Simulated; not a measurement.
An input:

Input:
```yaml
crystal:
  lattice:
    - [0.0, 7.3729489421, 7.3729489421]
    - [7.3729489421, 0.0, 7.3729489421]
    - [7.3729489421, 7.3729489421, 0.0]
  atoms:
    - { symbol: Si, position: [0.0, 0.0, 0.0] }
    - { symbol: Si, position: [0.25, 0.25, 0.25] }
    - { symbol: Si, position: [0.8895851914, 0.8895851914, 0.8895851914] }
    - { symbol: Si, position: [0.9187555742, 0.3604148086, 0.3604148086] }
    - { symbol: Si, position: [0.8895851914, 0.8895851914, 0.3312444258] }
    - { symbol: Si, position: [0.3604148086, 0.9187555742, 0.3604148086] }
    - { symbol: Si, position: [0.3312444258, 0.8895851914, 0.8895851914] }
    - { symbol: Si, position: [0.3604148086, 0.3604148086, 0.3604148086] }
    - { symbol: Si, position: [0.8895851914, 0.3312444258, 0.8895851914] }
    - { symbol: Si, position: [0.3604148086, 0.3604148086, 0.9187555742] }
    - { symbol: Si, position: [0.8644803671, 0.2528970375, 0.2528970375] }
    - { symbol: Si, position: [0.6202744421, 0.9971029625, 0.3855196329] }
    - { symbol: Si, position: [0.2528970375, 0.8644803671, 0.6297255579] }
    - { symbol: Si, position: [0.9971029625, 0.6202744421, 0.9971029625] }
    - { symbol: Si, position: [0.6297255579, 0.2528970375, 0.2528970375] }
    - { symbol: Si, position: [0.9971029625, 0.3855196329, 0.9971029625] }
    - { symbol: Si, position: [0.2528970375, 0.6297255579, 0.8644803671] }
    - { symbol: Si, position: [0.3855196329, 0.9971029625, 0.6202744421] }
    - { symbol: Si, position: [0.2528970375, 0.8644803671, 0.2528970375] }
    - { symbol: Si, position: [0.3855196329, 0.6202744421, 0.9971029625] }
    - { symbol: Si, position: [0.6297255579, 0.2528970375, 0.8644803671] }
    - { symbol: Si, position: [0.9971029625, 0.9971029625, 0.6202744421] }
    - { symbol: Si, position: [0.2528970375, 0.6297255579, 0.2528970375] }
    - { symbol: Si, position: [0.9971029625, 0.9971029625, 0.3855196329] }
    - { symbol: Si, position: [0.8644803671, 0.2528970375, 0.6297255579] }
    - { symbol: Si, position: [0.6202744421, 0.3855196329, 0.9971029625] }
    - { symbol: Si, position: [0.2528970375, 0.2528970375, 0.8644803671] }
    - { symbol: Si, position: [0.9971029625, 0.3855196329, 0.6202744421] }
    - { symbol: Si, position: [0.8644803671, 0.6297255579, 0.2528970375] }
    - { symbol: Si, position: [0.6202744421, 0.9971029625, 0.9971029625] }
    - { symbol: Si, position: [0.2528970375, 0.2528970375, 0.6297255579] }
    - { symbol: Si, position: [0.3855196329, 0.9971029625, 0.9971029625] }
    - { symbol: Si, position: [0.6297255579, 0.8644803671, 0.2528970375] }
    - { symbol: Si, position: [0.9971029625, 0.6202744421, 0.3855196329] }
kpoints:
  mp_grid: { grid: [4, 4, 4] }
basis: { xc_grid: 2 }
hamiltonian:
  xc: pbe
  pseudopotentials: { paw: { folder: ./paw }, kind: paw }
scf:
  occupations: { method: gaussian, width: 0.01 }
relax:
  f_tol: 0.01
  max_steps: 60
  cell: { stress_tol: 0.008 }
output: { eigenvalues: true }
```

How many symmetry operations and irreducible k-points will the run report?

48 operations, 8 of 64 k-points.

With a cutoff of 420 eV, how many plane waves at Γ?

15593.

It took around 3 core-minutes (rough) on shared server cores.

Space group Fd-3m. The first step of the workflow began from a Materials Project structure, measured or hypothetical. Its sites differ from those of the usual phase in this space group: another stacking or structure type. The cell was relaxed with PBE under the symmetry of its start; whether a distortion lowers the energy is not shown.

Potentials: the earlier of the program's two PAW sets.

The program is a plane-wave DFT code.
